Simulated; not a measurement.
Computed with DFT PBE, scalar-relativistic, plane waves, PAW. Settings: cutoff 420 eV, Γ-centred meshes spaced at most about 0.3 Å⁻¹, and about 0.25 Å⁻¹ or finer for metals (2π included), Gaussian smearing. No spin polarisation.

Temperature and zero-point effects are left out.

Two forms of ZnPbO2 were relaxed alike.

A.

Space group R-3m:H (No. 166). a = 3.257 Å, b = 3.257 Å, c = 19.384 Å, α = 90.00°, β = 90.00°, γ = 120.00°
```tsv
atom	site	symmetry	x	y	z
Zn	3b	-3m	0.3333	0.6667	0.1667
Pb	3a	-3m	0.0000	0.0000	0.0000
O	6c	3m	0.0000	0.0000	0.1139
```

B.

Space group P-6m2 (No. 187). a = 3.219 Å, b = 3.219 Å, c = 6.698 Å, α = 90.00°, β = 90.00°, γ = 120.00°
```json
{"atom": "Zn", "site": "1b", "symmetry": "-6m2", "x": "0.0000", "y": "0.0000", "z": "0.5000"}
{"atom": "Pb", "site": "1e", "symmetry": "-6m2", "x": "0.6667", "y": "0.3333", "z": "0.0000"}
{"atom": "O", "site": "2i", "symmetry": "3m.", "x": "0.6667", "y": "0.3333", "z": "0.3311"}
```

**Question.** Which is lower in energy, and by how much?

**Answer.** A is lower, by 103 meV/atom. A has the delafossite type, space group R-3m (No. 166), 14.8 Å³/atom and no gap on its mesh; B has space group P-6m2 (No. 187), 15.0 Å³/atom and no gap. In A, Zn is surrounded by 6 O at 2.14 Å; Pb is surrounded by 2 O at 2.21 Å; O is surrounded by 3 Zn at 2.14 Å and 1 Pb at 2.21 Å. In B, Zn is surrounded by 6 O at 2.18 Å; around Pb lie 2 O at 2.22 Å; O has 3 Zn at 2.18 Å, 1 Pb at 2.22 Å and 1 O at 2.26 Å. Both come from invented guesses.

These runs have no spin–orbit coupling, which can matter for Pb. The zero gap of R-3m, P-6m2 may come from the functional, which often closes small gaps. Cells relaxed within their symmetry can be saddle points.
